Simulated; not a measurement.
LiBH4: relaxation

Input:

```yaml
crystal:
  lattice:
    - [-6.45208284, 0.0, 0.0]
    - [0.0, -2.65460381, 2.64705067]
    - [0.0, 2.65460381, 2.64705067]
  atoms:
    - { symbol: H, position: [0.75, 0.19602, 0.7549] }
    - { symbol: H, position: [0.25, 0.7549, 0.19602] }
    - { symbol: Li, position: [0.0, 0.0, 0.0] }
    - { symbol: Li, position: [0.5, 0.0, 0.0] }
    - { symbol: B, position: [0.75, 0.016, 0.48496] }
    - { symbol: B, position: [0.25, 0.48496, 0.016] }
    - { symbol: H, position: [0.90376, 0.82263, 0.47225] }
    - { symbol: H, position: [0.09624, 0.47225, 0.82263] }
    - { symbol: H, position: [0.59624, 0.82263, 0.47225] }
    - { symbol: H, position: [0.40376, 0.47225, 0.82263] }
    - { symbol: H, position: [0.75, 0.2399, 0.25086] }
    - { symbol: H, position: [0.25, 0.25086, 0.2399] }
  symmetry: { tolerance: 0.0003 }
kpoints:
  mp_grid: { grid: [3, 5, 5], shift: [0, 0, 0] }
magnetization:
  spin_polarized: false
scf:
  occupations: { method: gaussian, width: 0.0376 }
  lower_state_search: "off"
hamiltonian:
  pseudopotentials: { kind: paw }
  xc: r2scan
basis:
  ecutwfc: 500
  fft_grid_basis: typed
relax:
  max_steps: 40
  cell: { p_target: 0.0 }
  f_tol: 0.03
output:
  forces: true
  stress: true
  eigenvalues: true
  populations: true
  elf: true
  write_potential: true
  volumetric_format: npy
  dos:
    e_range: [-12, 8]
    de: 0.05
    projected: { site_lists: { B: [B], H: [H], Li: [Li] } }
  bader: false
checkpoint:
  read: saved_state
```

The command:

```bash
dft run input.yaml --threads 2 --pin off --max-ram 3584MiB --backend cpu --events-out ev --progress --plain --runs-dir out
```

Origin of the cell: a database entry, scaled a little.

The saved state is a converged single point of the same cell.

Steps («new basis» is an SCF on plane waves selected anew at the same cell):

```csv
step,ΔF (meV/atom),max force component (eV/Å),P (GPa),volume (Å³),SCF iterations,step was
1,0.0,0.286,1.22,90.68,4,accepted
2,-10.7,0.159,0.59,97.87,5,accepted
3,-11.3,0.088,0.22,98.95,5,accepted
4,-11.5,0.012,-0.03,99.54,5,accepted
5,-11.5,0.009,-0.02,99.69,6,accepted
6,-11.9,0.008,0.02,99.69,6,new basis
7,-11.9,0.006,-0.02,100.05,6,accepted
8,-11.9,0.006,-0.02,100.05,4,new basis
```

Before:

Space group Ama2 (No. 40); the run's cell has a = 6.452 Å, b = 3.749 Å, c = 3.749 Å, α = 90.16°, β = 90.00°, γ = 90.00°. Shortest distances: B–H 1.21 Å, H–H 1.87 Å, H–Li 1.99 Å, B–Li 2.43 Å, Li–Li 3.23 Å.

After:

Space group Ama2 (No. 40); the run's cell has a = 6.276 Å, b = 3.993 Å, c = 3.993 Å, α = 90.01°, β = 90.00°, γ = 90.00°. Shortest distances: B–H 1.21 Å, H–H 1.91 Å, H–Li 2.00 Å, B–Li 2.46 Å, Li–Li 3.14 Å.

```
CELL_PARAMETERS angstrom
-6.27627 0.00000 0.00000
0.00000 -2.82342 2.82304
0.00000 2.82342 2.82304
ATOMIC_POSITIONS crystal
H 0.75000 0.17106 0.74403
H 0.25000 0.74403 0.17106
Li 0.00000 0.00907 0.00907
Li 0.50000 0.00907 0.00907
B 0.75000 0.01274 0.48439
B 0.25000 0.48439 0.01274
H 0.90781 0.83560 0.46691
H 0.09219 0.46691 0.83560
H 0.59219 0.83560 0.46691
H 0.40781 0.46691 0.83560
H 0.75000 0.22815 0.26885
H 0.25000 0.26885 0.22815
```

- Free energy lowered by: 11.9 meV/atom
- Volume change: 10.34 %
- Final pressure: -0.02 GPa
- Relaxation steps listed: 8
- Formation energy (elements under the same functional, gases as molecules, uncorrected): -0.353 eV/atom

Caveats: no dispersion correction, so spacings can come out too large where layers or molecules are weakly bound; the relaxation held the start's symmetry, so the end may be a saddle point.

It ran for 42 s on 2 threads of Arm Neoverse V2, on a shared host, peak memory 0.49 GiB, from a saved density.
